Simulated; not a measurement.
Co$_{2}$C (P-3m1), relaxed with PBE (plane waves, PAW): a = b = 2.7837 Å, c = 4.1693 Å, α = β = 90.00°, γ = 120.00°.

```
Item                  Value
--------------------  -----
ΔH_f (eV/atom)         0.28
B₀ by P(V) fit (GPa)    189
```

### Question
The same phase is relaxed and computed with PBEsol in the same code. What are the cell and these values now?

### Answer
a = 2.7421 Å, b = 2.7421 Å, c = 4.1276 Å, α = 90.00°, β = 90.00°, γ = 120.00°.

ΔH_f (eV/atom): 0.21
B₀ by P(V) fit (GPa): 210

Constructed cells (a structure type filled with these elements, in neither database checked): Co2C, P-3m1 (C on 1a, Co on 2d). Began spin-polarised and lost the moments: Co2C, P-3m1 (C on 1a, Co on 2d) with PBE; Co2C, P-3m1 (C on 1a, Co on 2d) with PBEsol. All cells were relaxed under the symmetry of their starts (and spin orders); stability against distortions was not tested throughout.

Potentials: the earlier of the program's two PAW sets. The files were generated under PBE; for other functionals the program regenerates the frozen cores, and for LDA and PBEsol the local potential too.

The program is a plane-wave DFT code.

Formation energies count from the lowest solids of the elements computed at the same level, not from gases.
